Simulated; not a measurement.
Input:

Input:
```yaml
crystal:
  lattice:
    - [-2.7179991471, 4.1530802374, 3.1030725538]
    - [2.7179991471, -4.1530802374, 3.1030725538]
    - [2.7179991471, 4.1530802374, -3.1030725538]
  atoms:
    - { symbol: Zr, position: [0.25, 0.25, 0.0] }
    - { symbol: Zr, position: [0.75, 0.75, 0.0] }
    - { symbol: Zr, position: [0.3225738553, 0.0803131717, 0.402887027] }
    - { symbol: Zr, position: [0.6774261447, 0.9196868283, 0.597112973] }
    - { symbol: Zr, position: [0.1774261447, 0.5803131717, 0.7577393164] }
    - { symbol: Zr, position: [0.8225738553, 0.4196868283, 0.2422606836] }
kpoints:
  mp_grid: { grid: [10, 10, 10] }
hamiltonian:
  xc: r2scan
  dispersion: d4
  pseudopotentials: { kind: paw }
scf:
  occupations: { method: gaussian, width: 0.1 }
relax:
  f_tol: 0.01
  max_steps: 60
  cell: { stress_tol: 0.008 }
output: { eigenvalues: true }
```

Output (shortened):

```
Pseudopotential: Zr, paw, valence charge 12
Functional definition: r2SCAN
Crystal: 6 atoms, lattice volume = 140.111 Å³
Basis set: ecut = 500 eV, 3541 PW (Γ), exchange–correlation on 180×180×180 points (64 copies of the dense FFT grid, shifted against one another)
Bands: 44, of which v1, the nominal top of the filled ones, is band 36 counted from 1 (35 counted from 0)
Symmetry: 8 space group operations
Space group: Ibam (ITA 72), of the structure as read, at distance tolerance 5.2e-5 Å
k-points: 171 of 1000
SCF 1 converged in 7 iterations: F = -25170.497584 eV  dr2 = 6.73e-8
relax step   1: F+E_penalty+E_count = -25170.49758416 eV  Δ(F+E_penalty+E_count) = +0.000e0 eV  max|allowed force component| = 5.117e-3 eV/Å  Δτ_max = 0.0000 Å  P = +0.008 GPa  Ω = 140.111 Å³  (7 SCF iters, dr2 threshold 1.00e-7 eV, accepted)
Crystal: 6 atoms, lattice volume = 140.130 Å³
SCF 2 converged in 6 iterations: F = -25170.497614 eV  dr2 = 3.18e-10
relax step   2: F+E_penalty+E_count = -25170.49761379 eV  Δ(F+E_penalty+E_count) = -2.963e-5 eV  max|allowed force component| = 9.915e-3 eV/Å  Δτ_max = 0.0020 Å  P = -0.005 GPa  Ω = 140.130 Å³  energy of the carried Pulay correction = -9.091e-6 eV  (6 SCF …
Crystal: 6 atoms, lattice volume = 140.141 Å³
SCF 3 converged in 6 iterations: F = -25170.497647 eV  dr2 = 2.66e-10
relax step   3: F+E_penalty+E_count = -25170.49764702 eV  Δ(F+E_penalty+E_count) = -3.323e-5 eV  max|allowed force component| = 5.598e-3 eV/Å  Δτ_max = 0.0012 Å  P = -0.004 GPa  Ω = 140.141 Å³  energy of the carried Pulay correction = -1.408e-5 eV  (6 SCF …
Crystal: 6 atoms, lattice volume = 140.154 Å³
Basis set: ecut = 500 eV, 3549 PW (Γ), exchange–correlation on 180×180×180 points (64 copies of the dense FFT grid, shifted against one another)
SCF 4 converged in 6 iterations: F = -25170.497662 eV  dr2 = 7.52e-10
relax step   4: F+E_penalty+E_count = -25170.49766230 eV  Δ(F+E_penalty+E_count) = -1.528e-5 eV  max|allowed force component| = 2.991e-4 eV/Å  Δτ_max = 0.0023 Å  P = +0.001 GPa  Ω = 140.154 Å³  energy of the carried Pulay correction = -1.989e-5 eV  (6 SCF …
Crystal: 6 atoms, lattice volume = 140.154 Å³
SCF 5 converged in 6 iterations: F = -25170.497688 eV  dr2 = 2.32e-13
relax step   5: F+E_penalty+E_count = -25170.49768797 eV  Δ(F+E_penalty+E_count) = -2.567e-5 eV  max|allowed force component| = 2.886e-4 eV/Å  Δτ_max = 0.0000 Å  P = +0.001 GPa  Ω = 140.154 Å³  stress off target by 1.94e-3 GPa  SCF on the basis re-selected at …
SCF converged after 6 iterations
Stability not checked: this state was not tested for a lower state beside it, because too few of the mixer's solves of this state at the end of the SCF gave a …
Free energy (F): -25170.497688 eV
Harris-Foulkes:  -25170.497688 eV  (|F-HF|=3.64e-12)
Internal energy: -25170.467457 eV  (E = F + TS)
E sigma→0 (E₀):  -25170.482572 eV
Entropy (-TS):   -0.030231 eV (-5.039 meV/atom)
Fermi energy:    13.775411 eV
--- Per-component energies (eV) ---
  E_band       = -646.854238
  E_kinetic    = 1991.580163
  E_local      = -3821.129414  (includes V_loc(G=0)·N_el)
  E_nonlocal   = 480.778300
  E_hartree    = 1188.418822
  E_xc         = -931.401223
  E_vxc        = -1262.534421  (∫ρ·V_xc dr)
  E_paw        = -17826.601352  (= ΣΔE_a)
  E_vpaw       = -486.887067  (= ΣTr[D̂ρ^β])
  E_aug_tail   = 0.000058  (compensation charges beyond the density's cutoff)
  E_vtau       = 74.500495  (kinetic-family band-sum trace: ∫τ·v_τ [+ j·A + Jᵃ·Aᵃ] dr)
  E_ewald      = -6250.736315
  E_disp       = -0.388046  (pairwise vdW)
  E_core_change = -0.988450  (= ΣΔE_core)
  E_smearing   = -0.030231  (= −TS)
  E_closure    =  0.000000  (closes the sum)
  Σ components = -25170.497688   (vs F -25170.497688, Δ=0.00e0)
--- Forces (eV/Å), atoms counted from 1 ---
  atom   1  Zr     0.00000000     0.00000000     0.00000000
  atom   2  Zr     0.00000000     0.00000000     0.00000000
  atom   3  Zr    -0.00028863     0.00007059     0.00000000
  atom   4  Zr     0.00028863    -0.00007059     0.00000000
  atom   5  Zr    -0.00028863    -0.00007059     0.00000000
  atom   6  Zr     0.00028863     0.00007059     0.00000000
  max |Σ_I F_I| component: 1.04e-17 eV/Å
--- Stress (GPa, compression-positive) ---
        0.001102       0.000000       0.000000
        0.000000      -0.001499       0.000000
        0.000000       0.000000       0.001942
  P = ⅓ Tr σ = 0.0005 GPa (0.005 kbar)
--- Band table (eV; the first three rows and the last of 171) ---
  k-point 0: bands = ["-36.6408", "-36.4964", "-36.4273", "-36.4271", "-36.4024", "-36.3814", "-14.4898", "-14.4364", "-14.3314", "-14.2696", "-14.1562", "-14.1031", "-14.0205", "-13.9864", "-13.8993", "-13.7174", "-13.6502", "-13.6307", "-13.5413", …
  k-point 1: bands = ["-36.6353", "-36.4962", "-36.4317", "-36.4282", "-36.4027", "-36.3814", "-14.4996", "-14.4347", "-14.3221", "-14.2462", "-14.1938", "-14.0486", "-14.0182", "-13.9837", "-13.8634", "-13.7144", "-13.7135", "-13.6133", "-13.5465", …
  k-point 2: bands = ["-36.6193", "-36.4953", "-36.4449", "-36.4335", "-36.4016", "-36.3814", "-14.5050", "-14.4337", "-14.2995", "-14.2696", "-14.1254", "-14.0577", "-13.9695", "-13.9288", "-13.8104", "-13.7944", "-13.7059", "-13.6234", "-13.5624", …
  k-point 170: bands = ["-36.5475", "-36.5357", "-36.4691", "-36.4554", "-36.3883", "-36.3817", "-14.4582", "-14.2576", "-14.2156", "-14.1771", "-14.1010", "-14.0825", "-14.0034", "-13.9675", "-13.8507", "-13.7560", "-13.7242", "-13.6368", "-13.6131", …
--- Relaxed structure (4 steps of the walk, 4 accepted, 1 SCFs on fresh bases) ---
  F+E_penalty+E_count = -25170.49768797 eV   max|allowed force component| = 2.886e-4 eV/Å   (the final SCF, on the basis selected at the relaxed cell)
  cell:  # Å, volume = 140.1545 Å³
    - [-2.7239151952563803, 4.146007968941718, 3.1025820553373347]
    - [2.7239151952563803, -4.146007968941718, 3.1025820553373347]
    - [2.7239151952563803, 4.146007968941718, -3.1025820553373347]
  atoms:
    - { symbol: Zr, position: [0.24999999999999997, 0.24999999999999997, 0.0] }
    - { symbol: Zr, position: [0.7499999999999999, 0.7499999999999999, 0.0] }
    - { symbol: Zr, position: [0.32259935562096703, 0.08124851436043722, 0.4038478699814043] }
    - { symbol: Zr, position: [0.6774006443790328, 0.9187514856395627, 0.5961521300185956] }
    - { symbol: Zr, position: [0.177400644379033, 0.5812485143604373, 0.7586491587394704] }
    - { symbol: Zr, position: [0.8225993556209672, 0.41875148563956266, 0.2413508412605299] }
```

Cost: around 7 core-minutes (rough) on shared cores.

The workflow started from a Materials Project entry (that database holds measured and hypothetical structures alike); the Crystallography Open Database copy checked does not list it. It is not the phase usual at ambient conditions (space group No. 194). Symmetry was held in the r²SCAN+D4 relaxation; whether a distortion lowers the energy is not shown. No spin polarisation was allowed. The pairwise dispersion correction was not fitted to metals. Spin–orbit coupling is left out wherever it is not named.

Potentials: the later of the program's two PAW sets.

The program is a plane-wave DFT code.
